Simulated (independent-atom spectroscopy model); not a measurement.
Model calculation of the angle-resolved photoelectron peak ratio of a uniform film on a substrate, with effective attenuation lengths from TPP-2M inelastic mean free paths (nominal band gaps) corrected for elastic scattering by the single-scattering albedo, Dirac-Hartree-Slater cross sections, magic-angle geometry in the dipole approximation. Angles are from the surface normal. Film Sn (6.87 g/cm³) on SiC (3.21 g/cm³), photon energy 1486.7 eV, peaks Sn 3d5/2 (film) and C 1s (substrate).

Attenuation lengths: 1.82 nm for the film peak in the film, 2.12 nm for the substrate peak in the film and 2.32 nm in the substrate.

Q: The model is R = R∞·[1 − exp(−d/(L_f cos θ))]/exp(−d/(L_s cos θ)), with L_f and L_s the lengths of the film and substrate peaks in the film, and R∞ = 8.292 the ratio of the two bulk signals. How thick is the film?

```csv
emission angle (°),film/substrate ratio
0,1.77
10,1.80
20,1.89
30,2.06
40,2.36
45,2.58
50,2.87
55,3.26
```

A: d = 0.36 nm. At normal emission 1 − exp(−d/L_f) = 0.180 and exp(−d/L_s) = 0.844, which gives R ≈ 1.77.
